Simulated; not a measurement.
The calculation used DFT PBE, scalar-relativistic, plane waves, PAW. Cutoff 420 eV, Γ-centred meshes of about 0.25 Å⁻¹ or finer for metals and 0.3 Å⁻¹ for insulators (2π included), Gaussian smearing. No spin polarisation.

A search for ScIn2Se2 relaxed 31 candidates briefly (structure types from databases with the species swapped, cells proposed by chemical analogy and random cells on Wyckoff sites, of up to 10 atoms) and refined the best few, then tested the leader with random kicks.

Energies over the elements count from the elements' standard structures at the same level, with no fitted energy shifts.

Question: What is the best cell found for ScIn2Se2?

Answer: Space group R-3m (No. 166), trigonal, a = 3.806 Å, c = 31.739 Å. Sc is surrounded by 6 Se at 2.71 Å, 6 Sc at 3.81 Å and 2 In at 3.92 Å; In is surrounded by 3 Se at 3.20 Å, 3 In at 3.52 Å, 6 In at 3.81 Å and 1 Sc at 3.92 Å; Se has 3 Sc at 2.71 Å and 3 In at 3.20 Å. It came from a cell proposed by chemical analogy (P-3m1), after a further fall when its atoms were moved at random. Its energy over the elements is −0.89 eV/atom, and it has no gap on the mesh. Its phonons weren't computed.

Space group R-3m:H (No. 166). a = 3.806 Å, b = 3.806 Å, c = 31.739 Å, α = 90.00°, β = 90.00°, γ = 120.00°
```tsv
atom	site	symmetry	x	y	z
Sc	3a	-3m	0.0000	0.0000	0.0000
In	6c	3m	0.0000	0.0000	0.8766
Se	6c	3m	0.6667	0.3333	0.9500
```

It is the lowest that this search found, not a proven ground state; larger cells weren't tried, and a mixture of other phases may lie lower. An odd number of electrons in the primitive cell allows no gap without spin; a larger cell or a magnetic state could open one. The reference form of Se is held partly by dispersion forces, which this level lacks. The runs of the search kept here took about 210 CPU minutes on Intel(R) Xeon(R) 6975P-C (Granite Rapids), a shared host. Some candidate types were left out of the draw beforehand, so a known form may be missing.
